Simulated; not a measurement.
A generated cell, not matched to a known phase here, of KTaSe3: Pm-3m (No. 221), cP5, cubic perovskite type; a = b = c = 5.0805 Å, α = β = γ = 90.00°; K 1a (0.000, 0.000, 0.000); Ta 1b (0.500, 0.500, 0.500); Se 3c (0.000, 0.500, 0.500). The numbers are results of r2SCAN (plane waves to 500 eV, PAW, scalar-relativistic), not measurements. Element references, the lowest calculated here: Se (P3₁21), K (slightly distorted bcc, C2/m), Ta (Im-3m).

Total energies (eV/atom, σ → 0; comparable only within this code, potentials and settings):

| phase | E (eV/atom) |
|---|---|
| KTaSe3 (Pm-3m) | -5585.338 |
| Se (P3₁21) | -5478.140 |
| K (C2/m, near bcc) | -1542.480 |
| Ta (Im-3m) | -9945.174 |

Question: What is the formation energy of this Pm-3m form of KTaSe3 from the elements?

Answer: E_f = -5585.338 − [1 × (-1542.480) + 1 × (-9945.174) + 3 × (-5478.140)] / 5 = -0.92 eV/atom (-4.6 eV per formula unit).

A lower structure of this composition may exist.

Static energies, no anion corrections, no zero-point energy. Values are rounded to 0.01 eV/atom. Not shown to be the ambient phase of their composition (a lower form may be missing, and a cell relaxed within its start's symmetry can be a saddle point): KTaSe3 (Pm-3m). Spin-orbit coupling is missing from these energies, which matters for elements this heavy. The compounds carry no spin polarisation.
